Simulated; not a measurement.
A starting guess for NbC:

```yaml
crystal:
  lattice:
    - [0.00000, 2.23455, 2.23455]
    - [2.23455, 0.00000, 2.23455]
    - [2.23455, 2.23455, 0.00000]
  atoms:
    - { symbol: Nb, position: [0.00000, 0.00000, 0.00000] }
    - { symbol: C, position: [0.50000, 0.50000, 0.50000] }
```

What pressure does the unnamed program at the PBE level (PAW) find here?

3.3 GPa.

Cell and atoms are relaxed under the start's symmetry. What changes?

The volume grows by 1.1 % and the energy changes by -1 meV/atom; space group Fm-3m. Structure at the end of this first relaxation, on a coarse k-mesh:
```yaml
crystal:
  lattice:
    - [0.00000, 2.24268, 2.24268]
    - [2.24268, 0.00000, 2.24268]
    - [2.24268, 2.24268, 0.00000]
  atoms:
    - { symbol: Nb, position: [0.00000, 0.00000, 0.00000] }
    - { symbol: C, position: [0.50000, 0.50000, 0.50000] }
```

The PBE relaxation kept the symmetry of its start. No spin polarisation was allowed.

Potentials: the later of the program's two PAW sets.
